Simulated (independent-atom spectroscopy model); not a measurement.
# Angle-resolved photoemission from 0.32 nm PbS on Si

Simulated: angle-resolved photoelectron peak ratio of a uniform film on a substrate, with effective attenuation lengths from TPP-2M inelastic mean free paths (nominal band gaps) corrected for elastic scattering by the single-scattering albedo, Dirac-Hartree-Slater cross sections, magic-angle geometry in the dipole approximation. Angles are from the surface normal. Film PbS (7.39 g/cm³) on Si (2.33 g/cm³), photon energy 1486.7 eV, peaks Pb 4d5/2 (film) and Si 2s (substrate).

Attenuation lengths: 1.84 nm for the film peak in the film, 2.19 nm for the substrate peak in the film and 2.75 nm in the substrate.

The ratio is R = R∞·[1 − exp(−d/(L_f cos θ))]/exp(−d/(L_s cos θ)), with L_f and L_s the first two lengths and R∞ = 3.401 the ratio of the bulk signals, which holds the third.

| emission angle (°) | film/substrate ratio |
| --- | --- |
| 0 | 0.629 |
| 10 | 0.640 |
| 20 | 0.672 |
| 30 | 0.734 |
| 40 | 0.837 |
| 45 | 0.913 |
| 50 | 1.01 |
| 55 | 1.15 |
